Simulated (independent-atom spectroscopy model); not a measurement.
**X-ray reflectivity of PbS / Si**

Calculated: specular X-ray reflectivity by Parratt recursion with Névot-Croce roughness and Henke factors; no beam divergence or background; θ is the grazing angle of incidence, not 2θ. Photon energy 8047.8 eV; layers from the top.

```
layer  density (g/cm³)  thickness (nm)  roughness of its top (nm)
  PbS             7.46            4.55                       0.56
   Si             2.33       substrate                       0.64
```

| θ (°) | log₁₀ R |
| --- | --- |
| 0.1 | -0.03 |
| 0.15 | -0.05 |
| 0.2 | -0.08 |
| 0.25 | -0.35 |
| 0.3 | -0.56 |
| 0.35 | -0.74 |
| 0.4 | -0.92 |
| 0.45 | -1.09 |
| 0.5 | -1.26 |
| 0.55 | -1.44 |
| 0.6 | -1.63 |
| 0.65 | -1.83 |
| 0.7 | -2.05 |
| 0.75 | -2.28 |
| 0.8 | -2.53 |
| 0.85 | -2.81 |
| 0.9 | -3.13 |
| 0.95 | -3.48 |
| 1 | -3.82 |
| 1.05 | -4.00 |
| 1.1 | -3.96 |
| 1.15 | -3.85 |
| 1.2 | -3.77 |
| 1.25 | -3.73 |
| 1.3 | -3.72 |
| 1.35 | -3.74 |
| 1.4 | -3.79 |
| 1.45 | -3.86 |
| 1.5 | -3.95 |
| 1.55 | -4.07 |
| 1.6 | -4.20 |
| 1.65 | -4.35 |
| 1.7 | -4.53 |
| 1.75 | -4.73 |
| 1.8 | -4.96 |
| 1.85 | -5.20 |
| 1.9 | -5.44 |
| 1.95 | -5.64 |
| 2 | -5.74 |
| 2.05 | -5.74 |
| 2.1 | -5.71 |
| 2.15 | -5.68 |
| 2.2 | -5.67 |
| 2.25 | -5.68 |
| 2.3 | -5.72 |
| 2.35 | -5.77 |
| 2.4 | -5.85 |
| 2.45 | -5.95 |
| 2.5 | -6.06 |
| 2.55 | -6.19 |

The reflectivity stays below one half from 0.25° on. Away from its ends the grid shows 2 minima deeper than 0.02 in log₁₀ R, and log₁₀ R is -6.2 at 2.55°.
